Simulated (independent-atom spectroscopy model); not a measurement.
Calculated: specular X-ray reflectivity by Parratt recursion with Névot-Croce roughness and Henke factors; no beam divergence or background; θ is the grazing angle of incidence, not 2θ. Photon energy 6930.3 eV (λ = 1.7890 Å).

Task: A film of MoS₂ lies on Si (density 2.33 g/cm³, roughness 0.52 nm). What thickness, density and surface roughness give this curve?

```
θ (°)  log₁₀ R
  0.1    -0.02
 0.15    -0.03
  0.2    -0.04
 0.25    -0.07
  0.3    -0.23
 0.35    -0.43
  0.4    -0.73
 0.45    -1.15
  0.5    -1.72
 0.55    -2.35
  0.6    -2.41
 0.65    -2.23
  0.7    -2.20
 0.75    -2.28
  0.8    -2.47
 0.85    -2.77
  0.9    -3.21
 0.95    -3.64
    1    -3.57
 1.05    -3.35
  1.1    -3.25
 1.15    -3.26
  1.2    -3.38
 1.25    -3.60
  1.3    -3.95
 1.35    -4.43
  1.4    -4.65
 1.45    -4.37
  1.5    -4.16
 1.55    -4.09
  1.6    -4.13
 1.65    -4.27
  1.7    -4.53
 1.75    -4.93
  1.8    -5.49
 1.85    -5.48
  1.9    -5.12
 1.95    -4.93
    2    -4.88
 2.05    -4.94
```

Result: The curve was made with thickness 11.5 nm, density 4.4 g/cm³ and roughness 0.62 nm. In a fit the fringe spacing fixes the thickness, the fringe contrast, and the critical angle where the film's is the higher one, the density, and the decay at high angle the roughness. Three successive clear minima on this grid, from 0.95° to 1.8°, give λ/(2Δsin θ) ≈ 12 nm without a refraction correction.
